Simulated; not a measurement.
CuI in space group P6_422 (No. 181; Cu on 3c, I on 3d) at seven volumes, r²SCAN (plane waves, PAW), shape and atoms relaxed at each. One row is withheld.

```
V (Å³/atom)  P (GPa)
-----------  -------
22.798          5.56
23.550          3.36
24.301          1.53
25.053          0.00
25.804             ?
26.556         -2.33
27.308         -3.21
```

Problem. Fit the shown pressures and predict the withheld one.

Solution. P = (3/2)B₀(x^(7/2) − x^(5/2))[1 + (3/4)(B′ − 4)(x − 1)] with x = (V₀/V)^(2/3). Least squares on the six rows gives V₀ = 25.054 Å³/atom, B₀ = 46.4 GPa, B′ = 5.08. At V = 25.804, x = 0.9805 and P = -1.27 GPa. The run itself gave -1.27 GPa.

The start of the workflow was typed in or built on a structure type; neither database checked (COD, Materials Project) lists it. It is not the phase usual at ambient conditions (space group No. 216). The r²SCAN relaxation kept the symmetry of its start; whether a distortion lowers the energy is not shown. The workflow began spin-polarised and lost its moments. Spin–orbit coupling is left out wherever it is not named.

Potentials: the earlier of the program's two PAW sets.
